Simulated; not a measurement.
**MoSi2-type PaPb₂**

Method: PBE, scalar-relativistic; collinear spin; PAW, 420 eV, Γ-centred 12×12×12 mesh, 0.05 eV Gaussian smearing. The datasets are the program's generated set soft_2.

```
CELL_PARAMETERS angstrom
-1.97487 1.97487 5.44195
1.97487 -1.97487 5.44195
1.97487 1.97487 -5.44195
ATOMIC_POSITIONS crystal
Pa 0.00000 0.00000 0.00000
Pb 0.32642 0.32642 0.00000
Pb 0.67358 0.67358 0.00000
```

The structure was built from a prototype; whether the compound forms in it isn't claimed.

Magnetic state: ferromagnetic, site spin moments Pa 0.70 μB.

The geometry was relaxed with PBE and stays fixed; the gap of the first row includes a band path, the others are on their meshes. A negative pressure means that the level wants a smaller cell.

```
 level            k-mesh  gap (eV)  P (GPa)  largest spin moment (μB)  f electrons (Löwdin)  rough cost (core-min)
   PBE          12×12×12     metal      0.1                      0.70                  1.61                      –
r²SCAN  12×12×12, 500 eV     metal      0.7                      1.32                  1.63                      3
   LDA          12×12×12     metal     -5.5                      0.48                  1.60                      –
```

(1) And under PBEsol (12×12×12): gap, the largest spin moment, pressure?

Answer:

(1) Gap zero (metallic), pressure -3.7 GPa, largest spin moment 0.61 μB.

**Reading the ladder.**

To first order a pressure P at this geometry moves the equilibrium volume by ΔV/V ≈ P/B0, with B0 = 61 GPa from PBE's equation of state: r²SCAN 0.68/61.1 = +1.1 %, about 28.6 Å³/atom; PBEsol −3.65/61.1 = −6.0 %, about 26.6 Å³/atom; LDA −5.52/61.1 = −9.0 %, about 25.7 Å³/atom (from 28.30). These are estimates, not relaxations, and those over 6 % overshoot where the cell shrinks, since it stiffens.

The pressures rise from LDA over PBEsol to PBE. The gradient terms favour an uneven density and so weaken the binding; PBEsol's are smaller than PBE's, and LDA has none.

No row holds spin–orbit coupling, which matters for elements this heavy.

The run wasn't fully tested for a lower electronic state.

r²SCAN ended with other occupations of the open shell than the first row, so part of its shift is a change of state.

Levels after the first row that show no cost went on from its state.

Pressures are a third of the stress tensor's trace; costs are rough, on shared cores.
